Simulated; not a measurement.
An input for a plane-wave PAW code:

```yaml
crystal:
  lattice:
    - [3.4266198653, 0.0, 3.4266198653]
    - [0.0, 3.4266198653, 3.4266198653]
    - [0.0, 0.0, 6.8532397306]
  atoms:
    - { symbol: Pa, position: [0.0, 0.0, 0.0], spin: 2.0 }
    - { symbol: Rh, position: [0.5, 0.5, 0.75] }
    - { symbol: Pa, position: [0.0, 0.0, 0.5], spin: -2.0 }
    - { symbol: Rh, position: [0.5, 0.5, 0.25] }
basis:
  ecutwfc: 500
  ecutrho_ratio: 4
kpoints:
  mp_grid: { grid: [10, 10, 5] }
hamiltonian:
  xc: r2scan
scf:
  occupations: { method: gaussian, width: 0.05 }
output:
  forces: true
  stress: true
  eigenvalues: true
  populations: true
magnetization:
  spin_polarized: true
```

This is a trial structure made by placing the elements on a prototype's sites, so it needn't be the stable form.

What will the run give?

Pressure -0.5 GPa, gap on the mesh zero (metallic), no spin moment left (r²SCAN, scalar-relativistic).

Output, machine lines left out:

```
band count auto-derived: 48 (N_el = 60.0; filled up to band 30; 39 by the electrons, moments and atoms)
Pseudopotentials: kind: paw
Pseudopotential: Pa, paw, valence charge 13, recommended cutoff 500 eV (meta_gga), Pa.paw
Pseudopotential: Rh, paw, valence charge 17, recommended cutoff 500 eV (meta_gga), Rh.paw
Crystal: 4 atoms, lattice volume = 80.469 Å³
Basis set: ecut = 500 eV, 2085 PW (Γ), exchange–correlation on 144×144×200 points (64 copies of the dense FFT grid, shifted against one another)
Bands: 48, of which v1, the nominal top of the filled ones, is band 30 counted from 1 (29 counted from 0)
Symmetry: 48 space group operations
Space group: Fm-3m (ITA 225), of the structure as read, at distance tolerance 4.3e-5 Å
Magnetic group: BNS 225.121 (UNI 1623), of the structure as read, at distance tolerance 4.3e-5 Å
k-points: 28 of 500
Initial density: superposition of atomic densities (chi_scale 0.1, normalization cell, long waves kept (reshape's long-wave potential 0.00 eV rms))
Starting moments: Σ|m| = 4 μB on 2 of 4 sites
Starting magnetic order: antiferromagnet; a translation exchanges its spin sublattices: spin-degenerate at every k-point
Initial wavefunctions: pseudopotential atomic-orbital guess
Functional: x = r2scan, c = r2scan; τ floored in thin density (d = 2e-4 eV/Å³)
```

```
SCF iter   1: F=—  HF=-40153.667860 eV  |F-HF|=—  |Δ(HF+E_count)|=         —  Δρ=1.04e-1 (↑1.04e-1 ↓1.04e-1)  dr2=4.55e1  dr2_τ=4.51e-1  dr2_m=1.00e0  M=0.000 μB ∫|m|=1.321 μB  β_m=0.30  ethr=3.10e-3  ⟨swp⟩=4.9  Hψ=4244  notcnv=0  defer=9
Mixer restart at iter 1: flushing history
SCF iter   2: F=—  HF=-40147.462846 eV  |F-HF|=—  |Δ(HF+E_count)|=    6.21e0  Δρ=3.46e-2 (↑3.46e-2 ↓3.46e-2)  dr2=1.59e0  dr2_τ=1.83e-1  dr2_m=5.71e-1  M=0.000 μB ∫|m|=1.067 μB  β_m=0.30  ethr=3.10e-3  ⟨swp⟩=2.4  Hψ=2589  notcnv=0  defer=288  κ⁻¹=1.0e0(r=1)
SCF iter   3: F=—  HF=-40147.665520 eV  |F-HF|=—  |Δ(HF+E_count)|=   2.03e-1  Δρ=2.29e-2 (↑2.29e-2 ↓2.29e-2)  dr2=2.97e-1  dr2_τ=5.31e-3  dr2_m=3.13e-1  M=0.000 μB ∫|m|=0.835 μB  β_m=0.30  ethr=2.65e-3  ⟨swp⟩=2.9  Hψ=2099  notcnv=0  defer=291  κ⁻¹=1.1e-2(r=2)
SCF iter   4: F=—  HF=-40147.751121 eV  |F-HF|=—  |Δ(HF+E_count)|=   8.56e-2  Δρ=1.52e-2 (↑1.52e-2 ↓1.52e-2)  dr2=1.63e-1  dr2_τ=3.27e-3  dr2_m=1.34e-1  M=0.000 μB ∫|m|=0.640 μB  β_m=0.30  ethr=4.96e-4  ⟨swp⟩=2.5  Hψ=2111  notcnv=0  defer=290  κ⁻¹=1.4e-3(r=3)
SCF iter   5: F=—  HF=-40147.814393 eV  |F-HF|=—  |Δ(HF+E_count)|=   6.33e-2  Δρ=1.95e-3 (↑1.95e-3 ↓1.95e-3)  dr2=6.09e-3  dr2_τ=1.23e-4  dr2_m=1.38e-3  M=0.000 μB ∫|m|=0.221 μB  β_m=0.30  ethr=2.72e-4  ⟨swp⟩=3.2  Hψ=2585  notcnv=0  defer=290  κ⁻¹=1.9e-5(r=4)
SCF iter   6: F=—  HF=-40147.816389 eV  |F-HF|=—  |Δ(HF+E_count)|=   2.00e-3  Δρ=1.43e-3 (↑1.43e-3 ↓1.43e-3)  dr2=2.16e-3  dr2_τ=3.05e-5  dr2_m=7.56e-4  M=0.000 μB ∫|m|=0.168 μB  β_m=0.30  ethr=1.02e-5  ⟨swp⟩=2.5  Hψ=2186  notcnv=0  defer=291  κ⁻¹=4.1e-6(r=5)
SCF iter   7: F=—  HF=-40147.827136 eV  |F-HF|=—  |Δ(HF+E_count)|=   1.07e-2  Δρ=9.26e-4 (↑9.26e-4 ↓9.26e-4)  dr2=8.49e-4  dr2_τ=1.48e-5  dr2_m=3.63e-4  M=0.000 μB ∫|m|=0.097 μB  β_m=0.30  ethr=3.60e-6  ⟨swp⟩=2.0  Hψ=2390  notcnv=0  defer=298  κ⁻¹=1.1e-6(r=6)
SCF iter   8: F=—  HF=-40147.830041 eV  |F-HF|=—  |Δ(HF+E_count)|=   2.90e-3  Δρ=7.94e-4 (↑7.94e-4 ↓7.94e-4)  dr2=5.56e-4  dr2_τ=1.02e-5  dr2_m=3.13e-4  M=0.000 μB ∫|m|=0.064 μB  β_m=0.30  ethr=1.42e-6  ⟨swp⟩=2.0  Hψ=2389  notcnv=0  defer=298  κ⁻¹=5.6e-7(r=7)
SCF iter   9: F=—  HF=-40147.832303 eV  |F-HF|=—  |Δ(HF+E_count)|=   2.26e-3  Δρ=4.80e-4 (↑4.80e-4 ↓4.80e-4)  dr2=1.03e-4  dr2_τ=3.78e-6  dr2_m=1.01e-4  M=0.000 μB ∫|m|=0.024 μB  β_m=0.30  ethr=9.26e-7  ⟨swp⟩=2.1  Hψ=2390  notcnv=0  defer=298  κ⁻¹=7.7e-8(r=8)
...
SCF iter  15: F=—  HF=-40147.832155 eV  |F-HF|=—  |Δ(HF+E_count)|=   1.63e-6  Δρ=2.88e-6 (↑2.88e-6 ↓2.88e-6)  dr2=9.72e-9  dr2_τ=3.07e-10  dr2_m=2.98e-9  M=0.000 μB ∫|m|=0.000 μB  β_m=0.30  ethr=5.34e-10  ⟨swp⟩=2.0  Hψ=2197  notcnv=0  defer=298  κ⁻¹=4.6e-7(r=8)
SCF iter  16: F=-40147.832156 eV  HF=-40147.832156 eV  |F-HF|=5.26e-9  |Δ(HF+E_count)|=   5.92e-8  Δρ=1.78e-6 (↑1.78e-6 ↓1.78e-6)  dr2=4.17e-9  dr2_τ=1.17e-10  dr2_m=1.20e-9  M=0.000 μB ∫|m|=0.000 μB  β_m=0.30  ethr=1.62e-11  ⟨swp⟩=8.1  Hψ=6663  notcnv=0  κ⁻¹=3.3e-7(r=8)
SCF iter  17: F=-40147.832156 eV  HF=-40147.832156 eV  |F-HF|=2.84e-9  |Δ(HF+E_count)|=   5.54e-9  Δρ=8.87e-7 (↑8.87e-7 ↓8.87e-7)  dr2=1.85e-9  dr2_τ=2.04e-11  dr2_m=6.77e-11  M=0.000 μB ∫|m|=0.000 μB  β_m=0.30  ethr=6.95e-12  ⟨swp⟩=1.0  Hψ=3651  notcnv=0  κ⁻¹=1.1e-7(r=8)
SCF iter  18: F=-40147.832156 eV  HF=-40147.832156 eV  |F-HF|=1.20e-8  |Δ(HF+E_count)|=   7.32e-9  Δρ=1.62e-6 (↑1.62e-6 ↓1.62e-6)  dr2=1.22e-8  dr2_τ=7.06e-11  dr2_m=4.13e-11  M=0.000 μB ∫|m|=0.000 μB  ethr=3.08e-12  ⟨swp⟩=1.0  Hψ=3641  notcnv=0
```

```
SCF 1 converged in 18 iterations: F = -40147.832156 eV  dr2 = 1.22e-8
SCF converged after 18 iterations
Magnetization: 0.0000 μB (30.0000 up, 30.0000 down)
Absolute magnetization: 0.0000 μB (∫|ρ↑−ρ↓|, with the PAW one-centre terms)
Per-site moments (μB) at R_I (Å): [(0.00001, 1.22411), (0.00000, 1.22411), (-0.00001, 1.22411), (0.00000, 1.22411)]
Free energy (F): -40147.832156 eV
E sigma→0 (E₀):  -40147.825941 eV
Entropy (-TS):   -0.012429 eV (-3.107 meV/atom)
Fermi energy:    20.439755 eV
--- Forces (eV/Å), atoms counted from 1 ---
  atom   1  Pa     0.00000000     0.00000000     0.00000000
  atom   2  Rh     0.00000000     0.00000000     0.00000000
  atom   3  Pa     0.00000000     0.00000000     0.00000000
  atom   4  Rh     0.00000000     0.00000000     0.00000000
--- Stress (GPa, compression-positive) ---
       -0.468817       0.000000       0.000000
        0.000000      -0.468817       0.000000
        0.000000       0.000000      -0.468817
  P = ⅓ Tr σ = -0.4688 GPa (-4.688 kbar)
--- Löwdin populations: 4 sites ---
  site symbol       q [e]    m [muB]
     0     Pa     13.2964     0.0000
     1     Rh     16.6495     0.0000
     2     Pa     13.2964     0.0000
     3     Rh     16.6495     0.0000
```

It took roughly 100 core-seconds on a shared host.

Total energies depend on the potentials used, so only differences within one code and one set of settings carry meaning.

These numbers lack spin–orbit coupling.
